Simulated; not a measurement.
Relaxed candidate structures of SiS₂:

A. P4₂/mnm (No. 136), tP6, rutile type; a = 5.6867 Å, b = 5.6867 Å, c = 3.2949 Å, α = 90.00°, β = 90.00°, γ = 90.00°; Si 2a (0.000, 0.000, 0.000); S 4g (0.185, 0.185, 0.500)

B. P6₃/mmc (No. 194), hP6, AFLOW prototype AB2_hP6_194_c_f (C7, as in MoS2); a = b = 3.2313 Å, c = 12.7210 Å, α = β = 90.00°, γ = 120.00°; Si 2c (0.333, 0.667, 0.250); S 4f (0.667, 0.333, 0.136)

C. Ibam (No. 72), oI12, AFLOW prototype A2B_oI12_72_j_a (C42, as in SiS2); a = 5.803 Å, b = 9.892 Å, c = 5.546 Å, α = β = γ = 90.00°; S 8j (0.200, 0.115, 0.000); Si 4a (0.000, 0.000, 0.250)

**Question.** Rank these by energy per atom (lowest first), as r2SCAN (plane waves to 500 eV, PAW, scalar-relativistic) gives it.

**Answer.** C (reference, the lowest among the structures calculated here), A (+0.384 eV/atom), B (+0.632 eV/atom)

Probably no minimum, since a slightly shaken restart fell lower: P4₂/mnm, tP6, rutile type (by 0.15 eV/atom, to Pmn2₁); P6₃/mmc, hP6, AFLOW prototype AB2_hP6_194_c_f (C7, as in MoS2) (by 0.56 eV/atom, to P4₂/nmc). 1 run with a doubtful electronic state, a coarser numerical grid, an end not at rest or a source that can't be used is left out. 9 generated cells of layers, chains or molecules, poorly bound without dispersion, are left out. Each run could gain symmetry but not lose that of its start, so entries can be saddle points. C is the known chain structure of SiS₂; A and B are hypothetical cells, made by placing SiS₂ on other structure types. Static energies at zero pressure. The runs use different k-meshes, so differences are rounded accordingly. No spin polarisation in the result. Without a van der Waals term the distances between weakly bound units are poorly fixed.
